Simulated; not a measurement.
MgBeI4 and its competing phases

Computed with DFT PBE, scalar-relativistic, plane waves, PAW. Settings: cutoff 420 eV, Γ-centred meshes spaced at most about 0.3 Å⁻¹ (2π included), Gaussian smearing. No spin polarisation.

Formation energies are uncorrected and refer to the elements' standard structures at the same level.

Temperature and zero-point effects are left out. Weakly bound directions are ill-defined at this level, which has no dispersion term (MgBeI4 P4_2/mmc, BeI2 Ibam, MgI2 P-3m1). Spin–orbit coupling, which can matter for I, is left out. The reference form of I is held partly by dispersion forces, which this level lacks.

The competitors are the elements and 5 reference phases of this chemical system (from databases or known types: BeI2, MgBe, MgBe13, MgBe3, MgI2), relaxed at the same level; other known phases may be missing.

The candidate was reached from: KCeF4 type (P4/mmm) distorted into a subgroup.

```cif
data_structure
_symmetry_space_group_name_H-M 'P4_2/mmc'
_symmetry_Int_Tables_number 131
_cell_length_a 4.0459
_cell_length_b 4.0459
_cell_length_c 30.0447
_cell_angle_alpha 90.000
_cell_angle_beta 90.000
_cell_angle_gamma 90.000
_cell_volume 491.80
loop_
_atom_site_label
_atom_site_type_symbol
_atom_site_symmetry_multiplicity
_atom_site_Wyckoff_symbol
_atom_site_fract_x
_atom_site_fract_y
_atom_site_fract_z
_atom_site_occupancy
Mg1 Mg 2 b 0.50000 0.50000 0.00000 1
Be1 Be 2 e 0.00000 0.00000 0.75000 1
I1 I 4 i 0.50000 0.00000 0.20261 1
I2 I 4 i 0.50000 0.00000 0.56496 1
```

Task: Is it stable, and against what?

Result: Not stable. Its formation energy is -0.664 eV/atom. The lowest competing mixture at this composition is this:

| phase | space group | source | share of atoms | ΔE_f (eV/atom) |
| --- | --- | --- | --- | --- |
| BeI2 | Ibam (No. 72) | COD | 0.5000 | -0.582 |
| MgI2 | P-3m1 (No. 164) | COD | 0.5000 | -1.068 |

The mixture lies at -0.825 eV/atom, and the candidate lies 161 meV/atom above it. The candidate matches no cell in the subsets of the Crystallography Open Database and the Materials Project at hand. It is metastable at best. Whether it is a true minimum wasn't tested by phonons.
